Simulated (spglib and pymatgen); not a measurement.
# Al₂ZnTe₄ in I-4

```cif
data_Al4Te8Zn2
_chemical_formula_sum 'Al4 Zn2 Te8'
_space_group_name_H-M_alt 'I-4'
_space_group_IT_number 82
_space_group_name_Hall 'I -4'
_cell_length_a 6.03266
_cell_length_b 6.03266
_cell_length_c 11.90531
_cell_angle_alpha 90.000
_cell_angle_beta 90.000
_cell_angle_gamma 90.000
loop_
_atom_site_label
_atom_site_type_symbol
_atom_site_symmetry_multiplicity
_atom_site_Wyckoff_symbol
_atom_site_fract_x
_atom_site_fract_y
_atom_site_fract_z
_atom_site_occupancy
Al1 Al 2 d 0.50000 0.00000 0.25000 1
Al2 Al 2 b 0.00000 0.00000 0.50000 1
Zn1 Zn 2 a 0.00000 0.00000 0.00000 1
Te1 Te 8 g 0.24079 0.26378 0.13190 1
```

Which tensor components does the point group allow?


| Property | Result |
|---|---|
| Point group | -4 |
| Centre of inversion | no |
| Chiral (Sohncke) group | no |
| Spontaneous polarisation | forbidden |
| Dielectric tensor | 2 independent; non-zero ε11, ε22, ε33 |
| Piezoelectric tensor | 4 independent; non-zero d14, d15, d24, d25, d31, d32, d36 |
| Elastic tensor | 7 independent; non-zero C11, C12, C13, C16, C22, C23, C26, C33, C44, C55, C66 |

(Cartesian frame: a along x, b in the xy plane; Voigt indices.)

Structure: Materials Project mp-7908, relaxed with DFT. Analysis: spglib and pymatgen, 0.01 Å.
